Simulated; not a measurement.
AlAs:
```cif
data_Al2As2
_chemical_formula_sum 'Al2 As2'
_space_group_name_H-M_alt 'P63mc'
_space_group_IT_number 186
_space_group_name_Hall 'P 6c -2c'
_cell_length_a 3.97090
_cell_length_b 3.97090
_cell_length_c 6.52933
_cell_angle_alpha 90.000
_cell_angle_beta 90.000
_cell_angle_gamma 120.000
loop_
_atom_site_label
_atom_site_type_symbol
_atom_site_symmetry_multiplicity
_atom_site_Wyckoff_symbol
_atom_site_fract_x
_atom_site_fract_y
_atom_site_fract_z
_atom_site_occupancy
Al1 Al 2 b 0.33333 0.66667 0.00080 1
As1 As 2 b 0.33333 0.66667 0.37520 1
```

Relaxed with LDA.

Task: Decompose the optical modes at the zone centre into irreducible representations, and say which are infrared and Raman allowed.

Result: Point group 6mm: Γ_opt = A1 + 2B1 + E1 + 2E2. Infrared: A1, E1. Raman: A1, E1, E2.

Task: Assign frequencies (DFPT, plane-wave PAW LDA; without the LO–TO term).

Result: E2 68, B1 211, E2 346, A1 354, E1 357, B1 364 cm⁻¹.

Subscripts of B labels follow the axes of the standard setting.

Space group P6_3mc (wurtzite). The first step of the workflow began from a Materials Project structure, measured or hypothetical; the Crystallography Open Database copy checked does not list it. It is not the phase usual at ambient conditions (space group No. 216). The LDA relaxation kept the symmetry of its start; of distortions, only those at the zone centre were tested.

Potentials: the later of the program's two PAW sets.
